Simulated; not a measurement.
A geometry of Ti away from equilibrium: step 2 of the relaxation of a relaxed Ti cell, doubled along one cell vector, shaken by Gaussian noise of σ = 0.08 Å a coordinate. These are PBE (plane waves to 420 eV, PAW, scalar-relativistic) values and carry that method's errors. Γ-centred k-mesh 14×7×14 on the run's cell (coarser than for final values), Fermi–Dirac smearing 0.05 eV.

```xyz
2
Lattice="-1.6654 1.6086 1.6388 3.2373 -3.2369 3.2039 1.6587 1.6118 -1.6487" Properties=species:S:1:pos:R:3:forces:R:3 pbc="T T T" free_energy=-4999.244 pressure_GPa=2.0
Ti    -0.2362     0.0134     0.2018    0.2281    0.0260   -0.0237
Ti     1.8542    -1.5954     1.4113   -0.2281   -0.0260    0.0237
```

Positions in Å, forces in eV/Å, free energy of the cell in eV (comparable only within this code, potentials and settings). Largest force: 0.23 eV/Å, on Ti1, Ti2 (atoms numbered as listed); the geometry lies 0.05 eV/atom above the end of its relaxation.

No spin polarisation in the result.

The run could not lose the symmetry of its start.
